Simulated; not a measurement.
**Polymorphs of CsBa**

Theory: DFT PBE, scalar-relativistic, plane waves, PAW. All cells share a 420 eV cutoff and Γ-centred k meshes spaced at most about 0.3 Å⁻¹ (about 0.25 or finer for metals, 2π included). No spin polarisation.

Formation energies are uncorrected and refer to the elements' standard structures at the same level.

These are static total energies at zero pressure. The comparison covers the computed candidates alone.

Invented guesses were relaxed alike, and ends that match in structure were merged. ΔE counts from the first row. Coordination counts all near atoms (those within 1.25 times the shortest distance at each site; a plus sign parts nearer from farther groups). The ends were matched against large subsets of the Crystallography Open Database and the Materials Project, so a missing match doesn't prove that a structure is unreported.

| # | reached from | type and space group | atoms | Å³/atom | coordination | ΔE (meV/atom) | gap on mesh (eV) | in databases |
| --- | --- | --- | --- | --- | --- | --- | --- | --- |
| 1 | CuAu (L1_0) type (P4/mmm) | CuAu (L1_0), P4/mmm (No. 123) | 2 | 82.9 | Cs 4+8, Ba 4+8 | 0 | 0.00 | no match |
| 2 | caesium chloride type (Pm-3m) | caesium chloride, Pm-3m (No. 221) | 2 | 83.8 | Cs 8+6, Ba 8+6 | 53 | 0.00 | no match |
| 3 | NaCl type (Fm-3m) | rock salt, Fm-3m (No. 225) | 2 | 85.0 | Cs 6, Ba 6 | 271 | 0.00 | no match |

The lowest: Space group P4/mmm (No. 123), tetragonal, a = 4.606 Å, c = 7.813 Å. Cs is surrounded by 4 Cs at 4.61 Å and 8 Ba at 5.09 Å; around Ba lie 4 Ba at 4.61 Å and 8 Cs at 5.09 Å. Its energy over the elements is +0.19 eV/atom. The separate elements lie lower, so it is unstable against them. An observed structure of this formula, if there is one, may be missing.

```
Cs Ba
1.0
     4.60583    0.00000    0.00000
     0.00000    4.60583    0.00000
     0.00000    0.00000    7.81308
Cs Ba
1 1
Direct
  0.50000 0.50000 0.50000
  0.00000 0.00000 0.00000
```

The second: Space group Pm-3m (No. 221), cubic, a = 5.514 Å. Cs has 8 Ba at 4.77 Å and 6 Cs at 5.51 Å; Ba is surrounded by 8 Cs at 4.77 Å and 6 Ba at 5.51 Å. Counting all near atoms, the first has Cs 4+8, Ba 4+8 and the second has Cs 8+6, Ba 8+6. Cells relaxed within their symmetry can be saddle points. Some structure types and database cells were kept out of the candidates from the start, so a known form may be missing.
